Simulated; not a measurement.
Consider the following.

A bilayer cut from bulk GaSe (beta-GaS type, space group P6_3/mmc), in the bulk's stacking and in-plane cell, with 15 Å of vacuum. The upper layer (atoms 5 to 8) slides over the lower.

```xyz
8
Lattice="3.7690 0.0000 0.0000 1.8845 3.2641 0.0000 0.0000 0.0000 27.7808" Properties=species:S:1:pos:R:3 pbc="T T T"
Se     1.8845     1.0880     7.4863
Ga     3.7690     2.1760     8.6686
Ga     3.7690     2.1760    11.1131
Se     1.8845     1.0880    12.2921
Se     3.7690     2.1760    15.4887
Ga     1.8845     1.0880    16.6676
Ga     1.8845     1.0880    19.1121
Se     3.7690     2.1760    20.2944
```

In-plane vectors a = (3.769, 0.000) Å, b = (1.885, 3.264) Å, area 12.30 Å². The shift is s times the vector a + b (length 6.528 Å), so s = 1 restores the start. Atoms relax along the normal only. γ = [E(shift) − E(0)] / area.

Method: PBE-D3(BJ) (plane waves to 420 eV, PAW, scalar-relativistic). k mesh 10×10×1 (Γ-centred), Fermi-Dirac smearing 0.05 eV. Energies are extrapolated to zero smearing. GaSe was relaxed with its symmetry unable to fall. γ is measured from zero shift.

The scan covers s from 0.000 to 0.917 in 12 points.

**Question.** Does γ have a local minimum between the ends of the line, and at which s?

**Answer.** s = 0.333.

**Question.** At which s is γ highest?

**Answer.** s = 0.667.

**Question.** What is γ at the local minimum s = 0.333?

**Answer.** -5 mJ/m².

**Question.** By how much does the gap between the layers widen from the lowest to the highest stacking on this line?

**Answer.** 0.7 Å.

**Question.** Which barrier is met on the easier way from s = 0 (or 1) to s = 0.333?

**Answer.** 18 mJ/m².

(The slope of γ gives the shear force per area between the displaced halves; near zero shift its curvature is an elastic stiffness.)
